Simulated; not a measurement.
RaBi₃ (space group Pm-3m, from a cell of BaBi3)

Method: PBE, scalar-relativistic; no spin polarisation; PAW, 600 eV, 5×3×5 k-mesh, Gaussian smearing of 0.05 eV. The datasets are the program's generated set soft_2.

```xyz
8
Lattice="5.2351 0.0000 0.0000 0.0000 10.4703 0.0000 0.0000 0.0000 5.2351" Properties=species:S:1:pos:R:3 pbc="T T T"
Ra    0.0000    0.0000    0.0000
Bi    0.0000    2.6176    2.6176
Bi    2.6176    0.0000    2.6176
Bi    2.6176    2.6176    0.0000
Ra    0.0000    5.2351    0.0000
Bi    0.0000    7.8527    2.6176
Bi    2.6176    5.2351    2.6176
Bi    2.6176    7.8527    0.0000
```

The cell came from substitution into a structure type; no database entry of this phase was matched, which doesn't show that none exists.

The cell above (space group Pm-3m at a tolerance of 0.05 Å) comes from a relaxation within its symmetry on a finer mesh. All atoms were then moved at random (spread 0.10 Å) and the cell was relaxed without symmetry at fixed volume.

Problem. Does the structure survive?

Solution. It doesn't stay. The energy falls by 4.0 meV/atom and the symmetry goes from Pm-3m to Amm2 (No. 38, tolerance 0.05 Å). It stays metallic.

The relaxed cell:

```xyz
8
Lattice="5.2376 0.0000 0.0053 0.0000 10.4836 0.0004 0.0053 0.0002 5.2260" Properties=species:S:1:pos:R:3 pbc="T T T"
Ra    0.0508    0.0578   -0.0476
Bi   -0.2741    2.6748    2.5697
Bi    2.6747   -0.0232    2.5649
Bi    2.6660    2.6746    0.2465
Ra    0.0508    5.2913   -0.0477
Bi    0.2621    7.9167    2.5686
Bi    2.6744    5.3729    2.5642
Bi    2.6676    7.9162   -0.2454
```

Conventional cell at that tolerance: a = 10.48 Å, b = 7.41 Å, c = 7.39 Å, α = 90.00°, β = 90.00°, γ = 90.00°.

| step (a selection, trial steps included) | E − E(end) (meV/atom) |
| --- | --- |
| 1 | 37.6 |
| 2 | 5.3 |
| 3 | 3.0 |
| 4 | 2.0 |
| 5 | 3.3 |
| 6 | 0.7 |
| 7 | 0.1 |
| 8 | 0.0 |
| 9 | 0.0 |

Spin–orbit coupling, which matters for such heavy elements, is left out. The k-mesh is coarse, so small energy differences aren't converged.

Wall time of the runs with 8 atoms in the input, where recorded: PBE single point, 48 s; PBE fixed-volume relaxation, 25 min. They ran on 2 threads (processor not recorded). This isn't a like-for-like benchmark. The program was a development build.
